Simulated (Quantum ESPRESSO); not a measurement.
## Rb2SnCl6 (changed cell): field gradients at the nuclei

```xyz
9
Lattice="0.0000 5.0304 5.1828 5.0304 0.0000 5.1828 5.0304 5.0304 0.0000" Properties=species:S:1:pos:R:3 pbc="T T T"
Rb     2.5152     2.5152     2.5914
Rb     7.5456     7.5456     7.7742
Sn     0.0000     0.0000     0.0000
Cl     5.0304     7.6013     5.1828
Cl     5.0304     2.4594     5.1828
Cl     2.4594     5.0304     5.1828
Cl     7.6013     5.0304     5.1828
Cl     5.0304     5.0304     7.8929
Cl     5.0304     5.0304     2.4727
```
The cell was made here from a computed Materials Project entry: strained by +2 % along the cube axis and by -1 % across it, atoms relaxed (PBE without dispersion, pw.x of a modified build of Quantum ESPRESSO, symmetry kept). The parent is Rb2SnCl6 in Fm-3m; whether this form has been observed was not checked. Stability against distortions was not tested.

Convention: |Vzz| is the largest principal value, η_Q = (Vxx − Vyy)/Vzz, |C_Q| = |eQVzz/h|. Cores are frozen. Against all-electron runs on small test molecules, this scheme's |Vzz| missed by −3 to −9 % on Cl. Sn had no test against all-electron runs. Spin–orbit coupling is left out, a limit on Sn.

Quadrupole moments taken as inputs (sizes, barn, from the tables of PySCF and pymatgen): ⁸⁵Rb 0.276, ³⁵Cl 0.0817.

### Question
What do the calculations give at each independent site (field gradients by PBE PAW (JTH datasets; density from pw.x of Quantum ESPRESSO, gradients reconstructed from it by a script), 25 Ha, k-mesh 4×4×4 through Γ)?

### Answer
| site | site symmetry | Vzz (10²¹ V/m²) | η_Q | ∣C_Q∣ (MHz) |
|---|---|---|---|---|
| Rb (atoms 1, 2) | -4m2 | under 0.2 | – | under 1.3 (⁸⁵Rb) |
| Sn (atom 3) | 4/mmm | 1.14 | 0.00 | – |
| Cl1 (atoms 4, 5, 6, 7) | m2m | 16.67 | 0.03 | 32.9 (³⁵Cl) |
| Cl2 (atoms 8, 9) | 4mm | 16.01 | 0.00 | 31.6 (³⁵Cl) |
